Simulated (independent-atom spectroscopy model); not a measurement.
## TlFe₂S₃: calculated X-ray and electron spectroscopy data

Density 5.18 g/cm³ (from a cell in the Crystallography Open Database); formula mass 412 g/mol; mass fractions Tl 49.6 %, Fe 27.1 %, S 23.3 %.

**Photoelectron survey.** Simulated without chemical shifts from Dirac-Slater cross sections, dipole angular factors and TPP-2M paths; analyser transmission is flat. The TPP-2M gap parameter is set to 0, which shortens the paths if the solid is an insulator. At this photon energy non-dipole terms are ignored and TPP-2M is extrapolated. Listed are full shells bound by more than 14 eV, with kinetic energy above 150 eV and area above 1 % of the strongest (a doublet is listed only if both partners pass the cuts on binding and kinetic energy, and then whole if its stronger partner passes 1 %); Auger lines and the 2s levels of N, O and F are left out, and shallow levels are bands in real solids.

Conditions: photon energy 9251.7 eV, 90° between source and analyser.

```csv
binding energy (eV),assignment,relative intensity
52.7,Fe 3p,1.5
73.5,Tl 5p3/2,4.6
91.3,Fe 3s,3.4
94.6,Tl 5p1/2,2.8
117.8,Tl 4f7/2,1.5
122.2,Tl 4f5/2,1.2
136.0,Tl 5s,2.9
230.9,S 2s,5.9
385.0,Tl 4d5/2,14.8
405.7,Tl 4d3/2,11.8
609.5,Tl 4p3/2,24.3
706.8,Fe 2p3/2,7.0
719.9,Fe 2p1/2,3.8
720.5,Tl 4p1/2,13.9
844.6,Fe 2s,22.3
846.2,Tl 4s,12.4
2389.0,Tl 3d5/2,58.9
2472.0,S 1s,68.6
2485.0,Tl 3d3/2,45.6
2957.0,Tl 3p3/2,78.8
3416.0,Tl 3p1/2,41.2
3704.0,Tl 3s,31.4
7112.0,Fe 1s,100.0
```

**Photon attenuation.** Calculated by the mixture rule from the Elam, Ravel and Sieber tables (narrow beam).

```
hν (keV)  μ/ρ (cm²/g)  half-value layer (mm)  photo (%)  coherent (%)  incoherent (%)
    1.73         1600               0.000836       99.5           0.5             0.0
    2.74         1629               0.000821       99.6           0.4             0.0
       5        469.6                0.00285       98.9           1.1             0.0
    5.21        423.3                0.00316       98.8           1.2             0.0
   8.048        211.1                0.00634       98.3           1.7             0.0
      30        17.23                 0.0777       94.8           4.6             0.6
      50        4.509                  0.297       89.2           8.2             2.6
      80        1.378                  0.971       78.8          12.5             8.7
   140.5        1.235                   1.08       85.7           5.3             9.0
     511       0.1187                   11.3       31.9           5.0            63.1
```

**X-ray optical constants.** Computed refractive index n = 1 − δ + iβ (Henke tables, independent atoms, no near-edge structure). The attenuation length counts photoabsorption alone, and no critical angle is given where β exceeds 0.3 δ.

```csv
hν (eV),δ,β,attenuation length (μm),critical angle (°)
392.4,3.162e-03,1.972e-03,0.128,–
2070,1.783e-04,2.656e-05,1.79,1.08
2293.2,1.356e-04,1.861e-05,2.31,0.944
2350,1.220e-04,1.708e-05,2.46,0.895
4520,4.460e-05,6.938e-06,3.15,0.541
6403.8,2.221e-05,2.002e-06,7.69,0.382
8047.8,1.417e-05,1.330e-06,9.22,0.305
17479.3,3.064e-06,2.007e-07,28.1,0.142
25000,1.512e-06,5.424e-08,72.8,0.0996
```

The total electron density is 1.37 per Å³.

**Electron-excited X-ray lines.** Calculated thin-foil intensities (RBEB ionisation, xraylib yields and rates) for an ideal detector. Only a fixed set of main lines is modelled (Kα, Kβ; from Sc Lℓ, Lη, Lα, Lβ1-4,6,15, Lγ1-3; from Gd Mα and Mβ, which are rough), and Siegbahn partners within 80 eV are merged at their weighted mean. Lines under 0.5 % are left out.

Conditions: 60 keV beam, spectrum up to 20 keV.

```
energy (keV)  assignment  relative intensity
       0.615       Fe Lℓ                 6.2
       0.628       Fe Lη                 1.7
       0.705    Fe Lα1,2                58.1
       0.718      Fe Lβ1                16.6
       0.792    Fe Lβ3,4                 3.3
       2.270    Tl Mα1,2                56.3
       2.307     S Kα1,2               100.0
       2.362       Tl Mβ                29.4
       2.464     S Kβ1,3                 6.2
       6.400    Fe Kα1,2                61.3
       7.058    Fe Kβ1,3                 8.2
       8.953       Tl Lℓ                 1.3
      10.172      Tl Lα2                 2.5
      10.268      Tl Lα1                22.3
      11.931      Tl Lβ4                 1.0
      12.213      Tl Lβ1                 8.2
      12.269   Tl Lβ2,15                 4.7
      12.390      Tl Lβ3                 1.2
      14.291      Tl Lγ1                 1.7
```
